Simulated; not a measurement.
Computed with DFT PBE, scalar-relativistic, plane waves, PAW. Cutoff 420 eV, Γ-centred meshes of about 0.25 Å⁻¹ or finer for metals and 0.3 Å⁻¹ for insulators (2π included), Gaussian smearing. No spin polarisation.

A search for HfZr₄Ge₃ relaxed 17 candidates briefly (structure types from databases with the species swapped, cells proposed by chemical analogy and random cells on Wyckoff sites, of up to 16 atoms) and refined the best few, then tested the leader with random kicks.

The zero of energy is the elements' standard structures at the same level; no fitted shifts are applied.

Q: What is the best cell found for HfZr₄Ge₃?

A: Space group P6_322 (No. 182), hexagonal, a = 8.072 Å, c = 5.623 Å. Zr on a site of symmetry 2 is surrounded by 5 Ge at 2.76–3.02 Å, 2 Hf at 3.37 Å and 8 Zr at 3.37–3.54 Å; around Zr on a site of symmetry 32 lie 2 Hf at 2.81 Å, 6 Ge at 2.86 Å and 6 Zr at 3.37 Å; around Hf lie 2 Zr at 2.81 Å, 6 Ge at 2.86 Å and 6 Zr at 3.37 Å; Ge has 7 Zr at 2.76–3.02 Å, 2 Hf at 2.86 Å and 2 Ge at 3.33 Å. It came from a cell proposed by chemical analogy (P6_322). The next of the refined candidates, in P-6c2 (No. 188), is level with it within the noise. Its energy over the elements is −0.78 eV/atom, and it has no gap on the mesh. Its phonons weren't computed. With its atoms moved at random it came back.

```
Zr Hf Ge
1.0
     8.07210    0.00000    0.00000
    -4.03605    6.99064    0.00000
     0.00000    0.00000    5.62286
Zr Hf Ge
8 2 6
Direct
  0.74671 0.74671 0.00000
  0.00000 0.25329 0.00000
  0.25329 0.00000 0.00000
  0.66667 0.33333 0.25000
  0.25329 0.25329 0.50000
  0.00000 0.74671 0.50000
  0.74671 0.00000 0.50000
  0.33333 0.66667 0.75000
  0.66667 0.33333 0.75000
  0.33333 0.66667 0.25000
  0.00000 0.61067 0.00000
  0.61067 0.00000 0.00000
  0.38933 0.38933 0.00000
  0.00000 0.38933 0.50000
  0.61067 0.61067 0.50000
  0.38933 0.00000 0.50000
```

It is the lowest that this search found, not a proven ground state; larger cells weren't tried, and a mixture of other phases may lie lower. Spin–orbit coupling, which can matter for Hf, is left out. The runs of the search kept here took about 150 CPU minutes on Intel(R) Xeon(R) Platinum 8488C (Sapphire Rapids), a shared host. Some types were kept out of the candidates beforehand, so the set may lack a known form.
